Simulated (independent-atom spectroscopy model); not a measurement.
Line intensities are computed for a thin foil, without absorption or detector efficiency. Only a fixed set of main lines is modelled (Kα, Kβ; from Sc Lℓ, Lη, Lα, Lβ1-4,6,15, Lγ1-3; from Gd Mα and Mβ, which are rough), and Siegbahn partners within 80 eV are merged at their weighted mean. Lines under 0.5 % are left out. Conditions: 80 keV beam, spectrum up to 20 keV.

Q: Every element of the compound shows at least one peak. Which elements are present, and in what ratio?

```csv
energy (keV),relative intensity
0.677,100.0
0.678,2.1
0.693,0.55
0.776,23.6
0.791,6.8
0.866,1.3
1.792,1.1
2.042,28.6
2.124,11.8
2.196,1.9
6.925,23.7
7.649,3.2
15.691,3.6
15.775,6.9
17.662,1.7
```

In this model the signal per atom, relative to the largest, is 0.583 for the peak at 0.677, 0.829 for the peak at 6.925, 1.00 for the peak at 2.042.

A: ZrCoF₆. Assignments: 0.677 F Kα1,2, 0.678 Co Lℓ, 0.693 Co Lη, 0.776 Co Lα1,2, 0.791 Co Lβ1, 0.866 Co Lβ3,4, 1.792 Zr Lℓ, 2.042 Zr Lα1,2, 2.124 Zr Lβ1, 2.196 Zr Lβ3,4, 6.925 Co Kα1,2, 7.649 Co Kβ1,3, 15.691 Zr Kα2, 15.775 Zr Kα1, 17.662 Zr Kβ1,3. Intensity over signal per atom gives F 100.0/0.583 ≈ 170, Co 23.7/0.829 ≈ 29, Zr 28.6/1.00 ≈ 29, in the ratio 6 : 1 : 1.
